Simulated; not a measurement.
Input:

Input:
```yaml
crystal:
  lattice:
    - [-2.5116925091, 2.5116925091, 9.0943140077]
    - [2.5116925091, -2.5116925091, 9.0943140077]
    - [2.5116925091, 2.5116925091, -9.0943140077]
  atoms:
    - { symbol: Cs, position: [0.25, 0.75, 0.5] }
    - { symbol: Cs, position: [0.5, 0.5, 0.0] }
kpoints:
  mp_grid: { grid: [12, 12, 12] }
  band_path:
    path:
      - [[0.0, 0.0, 0.0], [0.0, 0.0, 0.5], [0.25, 0.25, 0.25], [0.0, 0.5, 0.0], [0.0, 0.0, 0.0], [0.5, 0.5, -0.5], [0.2690692257, 0.7309307743, -0.2690692257]]  # Γ-X-P-N-Γ-M-S
      - [[-0.2690692257, 0.2690692257, 0.2690692257], [0.0, 0.0, 0.0]]  # S_0-Γ
      - [[0.0, 0.0, 0.5], [-0.0381384514, 0.0381384514, 0.5]]  # X-R
      - [[0.5, 0.5, -0.0381384514], [0.5, 0.5, -0.5]]  # G-M
    npoints: 12
basis: { xc_grid: 2 }
hamiltonian:
  xc: pbesol
  pseudopotentials: { kind: paw }
scf:
  n_extra_bands: 8
  convergence: { dr2_threshold: 0.0000000001 }
  occupations: { method: gaussian, width: 0.1 }
checkpoint: { write: metal.run }
output:
  forces: true
  stress: true
  eigenvalues: true
  cutoff_correction: 700 eV
  dos:
    e_range: [-15.0, 12.0]
    de: 0.05
    nscf_kmesh: { grid: [18, 18, 18] }
    projected: { site_lists: { cell: [Cs] } }
```

Output (shortened):

```
basis.fft_grid_basis auto: the FFT boxes are laid along the combinations [[1, 0, 1], [0, 1, 1], [0, 0, 1]] of the cell's own vectors, 5.023, 5.023 and 9.763 Å …
Pseudopotential: Cs, paw, valence charge 9
Functional definition: PBEsol
Crystal: 2 atoms, lattice volume = 229.490 Å³
Basis set: ecut = 420 eV, 4491 PW (Γ), FFT grids on a1+a3, a2+a3, a3, exchange–correlation on 72×72×144 points (8 copies of the dense FFT grid, shifted against one another)
Bands: 17, of which v1, the nominal top of the filled ones, is band 9 counted from 1 (8 counted from 0)
Symmetry: 16 space group operations
Space group: I41/amd (ITA 141), of the structure as read, at distance tolerance 6.1e-5 Å
k-points: 163 of 1728
SCF iter   1: F=—  HF=-11171.480670 eV  |F-HF|=—  |Δ(HF+E_count)|=         —  Δρ=6.81e-4  dr2=1.83e-3  ethr=1.77e-3  ⟨swp⟩=7.9  Hψ=18809  notcnv=0
preconditioner: auto → Kerker (q_TF=auto, 1.785 Å⁻¹)
SCF iter   2: F=—  HF=-11171.481679 eV  |F-HF|=—  |Δ(HF+E_count)|=   1.01e-3  Δρ=4.54e-4  dr2=1.02e-3  ethr=1.01e-5  ⟨swp⟩=2.0  Hψ=5515  notcnv=0
SCF iter   3: F=—  HF=-11171.482196 eV  |F-HF|=—  |Δ(HF+E_count)|=   5.17e-4  Δρ=1.70e-4  dr2=1.55e-4  ethr=5.64e-6  ⟨swp⟩=2.8  Hψ=3935  notcnv=0
SCF iter   4: F=—  HF=-11171.482233 eV  |F-HF|=—  |Δ(HF+E_count)|=   3.71e-5  Δρ=5.28e-5  dr2=1.50e-5  ethr=8.60e-7  ⟨swp⟩=2.8  Hψ=3922  notcnv=0
SCF iter   5: F=—  HF=-11171.482233 eV  |F-HF|=—  |Δ(HF+E_count)|=   1.56e-7  Δρ=1.60e-5  dr2=1.47e-6  ethr=8.33e-8  ⟨swp⟩=2.5  Hψ=3260  notcnv=0
SCF iter   6: F=—  HF=-11171.482271 eV  |F-HF|=—  |Δ(HF+E_count)|=   3.76e-5  Δρ=5.80e-6  dr2=1.73e-7  ethr=8.18e-9  ⟨swp⟩=2.8  Hψ=3938  notcnv=0
SCF iter   7: F=—  HF=-11171.482271 eV  |F-HF|=—  |Δ(HF+E_count)|=   8.32e-8  Δρ=2.06e-6  dr2=1.08e-8  ethr=9.62e-10  ⟨swp⟩=1.8  Hψ=2650  notcnv=0
SCF iter   8: F=—  HF=-11171.482271 eV  |F-HF|=—  |Δ(HF+E_count)|=   7.51e-9  Δρ=3.62e-7  dr2=3.91e-10  ethr=6.00e-11  ⟨swp⟩=2.0  Hψ=3602  notcnv=0
SCF iter   9: F=-11171.482271 eV  HF=-11171.482271 eV  |F-HF|=3.64e-12  |Δ(HF+E_count)|=  1.82e-10  Δρ=8.76e-8  dr2=2.63e-11  ethr=1.00e-12  ⟨swp⟩=10.0  Hψ=12830  notcnv=0
SCF 1 converged in 9 iterations: F = -11171.482271 eV  dr2 = 2.63e-11
NSCF: frozen V_eff on 112 k-points
NSCF: frozen V_eff on 480 k-points
SCF converged after 9 iterations
Free energy (F): -11171.482271 eV
Harris-Foulkes:  -11171.482271 eV  (|F-HF|=3.64e-12)
Internal energy: -11171.471198 eV  (E = F + TS)
E sigma→0 (E₀):  -11171.476734 eV
Entropy (-TS):   -0.011073 eV (-5.537 meV/atom)
Estimated correction to a cutoff of 700 eV: -0.000249 eV
Fermi energy:    2.175816 eV
--- Per-component energies (eV) ---
  E_band       = -186.252359
  E_kinetic    = 281.757663
  E_local      = -802.590266  (includes V_loc(G=0)·N_el)
  E_nonlocal   = 62.620501
  E_hartree    = 282.026372
  E_xc         = -342.469256
  E_vxc        = -248.372824  (∫ρ·V_xc dr)
  E_paw        = -9967.172372  (= ΣΔE_a)
  E_vpaw       = -43.720305  (= ΣTr[D̂ρ^β])
  E_aug_tail   = -0.000003  (compensation charges beyond the density's cutoff)
  E_ewald      = -685.932157
  E_core_change = 0.288320  (= ΣΔE_core)
  E_smearing   = -0.011073  (= −TS)
  E_closure    = 0.000000  (closes the sum)
  Σ components = -11171.482271   (vs F -11171.482271, Δ=0.00e0)
  [band-id]    e_kinetic+e_local+e_nonlocal+2·e_hartree+e_vxc+e_vpaw+e_augmentation_tail = -186.252489   (vs E_band -186.252359, Δ=-1.30e-4)
--- Forces (eV/Å), atoms counted from 1 ---
  atom   1  Cs     0.00000000     0.00000000     0.00000000
  atom   2  Cs     0.00000000     0.00000000     0.00000000
  max |Σ_I F_I| component: 6.07e-18 eV/Å
--- Stress (GPa, compression-positive) ---
       -0.000138       0.000000       0.000000
        0.000000      -0.000138       0.000000
        0.000000       0.000000      -0.001658
  P = ⅓ Tr σ = -0.0006 GPa (-0.006 kbar)
--- Band table (eV; the first three rows and the last of 163) ---
  k-point 0: bands = ["-21.7615", "-21.7534", "-8.6345", "-8.4701", "-8.4701", "-8.4616", "-8.4616", "-8.4595", "0.4850", "2.1108", "2.8603", "3.7300", "3.7365", "4.1715", "5.3740", "5.3740", "5.5464"]
  k-point 1: bands = ["-21.7605", "-21.7527", "-8.6296", "-8.4831", "-8.4801", "-8.4728", "-8.4707", "-8.4567", "0.5993", "2.2393", "2.8507", "3.7718", "3.7856", "4.1723", "5.0548", "5.3090", "5.3743"]
  k-point 2: bands = ["-21.7578", "-21.7508", "-8.6164", "-8.5114", "-8.5065", "-8.5022", "-8.4947", "-8.4567", "0.9285", "2.5987", "2.8507", "3.8864", "3.9316", "4.0470", "4.5096", "5.1829", "5.1951"]
  k-point 162: bands = ["-21.7574", "-21.7574", "-8.5487", "-8.5487", "-8.4797", "-8.4797", "-8.4519", "-8.4519", "1.0795", "1.0795", "3.4059", "3.4059", "4.0767", "4.0767", "4.9250", "4.9250", "6.5671"]
```

Cost: roughly 80 core-seconds on shared cores.

Space group I4_1/amd. The workflow started from a Materials Project entry (that database holds measured and hypothetical structures alike); the Crystallography Open Database copy checked does not list it. It is not the phase usual at ambient conditions (space group No. 229). Symmetry was held in the PBEsol relaxation. At this level the phase is mechanically unstable. Scalar-relativistic: spin–orbit coupling is off unless named, which matters more the heavier the elements.

Potentials: the later of the program's two PAW sets.

The program is a plane-wave DFT code.
